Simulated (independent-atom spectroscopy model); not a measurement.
Calculated: specular X-ray reflectivity by Parratt recursion with Névot-Croce roughness and Henke factors; no beam divergence or background; θ is the grazing angle of incidence, not 2θ. Photon energy 10000 eV (λ = 1.2398 Å).

**Question.** A film of InSb lies on GaN (density 6.15 g/cm³, roughness 0.12 nm). What thickness, density and surface roughness give this curve?

```
θ (°)  log₁₀ R
 0.08    -0.02
 0.11    -0.03
 0.14    -0.04
 0.17    -0.06
  0.2    -0.08
 0.23    -0.13
 0.26    -0.44
 0.29    -0.88
 0.32    -1.29
 0.35    -1.43
 0.38    -1.75
 0.41    -1.96
 0.44    -2.02
 0.47    -2.22
  0.5    -2.48
 0.53    -2.52
 0.56    -2.59
 0.59    -2.81
 0.62    -3.00
 0.65    -2.99
 0.68    -3.06
 0.71    -3.30
 0.74    -3.46
 0.77    -3.42
  0.8    -3.49
 0.83    -3.73
 0.86    -3.90
 0.89    -3.83
 0.92    -3.87
 0.95    -4.13
 0.98    -4.34
 1.01    -4.23
 1.04    -4.24
 1.07    -4.50
  1.1    -4.78
 1.13    -4.64
 1.16    -4.59
 1.19    -4.85
 1.22    -5.24
 1.25    -5.06
 1.28    -4.94
 1.31    -5.17
 1.34    -5.71
 1.37    -5.52
  1.4    -5.29
 1.43    -5.47
 1.46    -6.15
 1.49    -6.04
 1.52    -5.64
 1.55    -5.75
 1.58    -6.45
 1.61    -6.67
 1.64    -6.01
 1.67    -6.01
  1.7    -6.61
 1.73    -7.54
 1.76    -6.38
 1.79    -6.27
 1.82    -6.70
 1.85    -7.96
```

**Answer.** The curve was made with thickness 27.9 nm, density 5.71 g/cm³ and roughness 0.74 nm. In a fit the fringe spacing fixes the thickness, the fringe contrast the density (the film is lighter than the substrate, whose critical angle can dominate), and the decay at high angle the roughness. Three successive clear minima on this grid, from 1.46° to 1.73°, give λ/(2Δsin θ) ≈ 26 nm without a refraction correction.
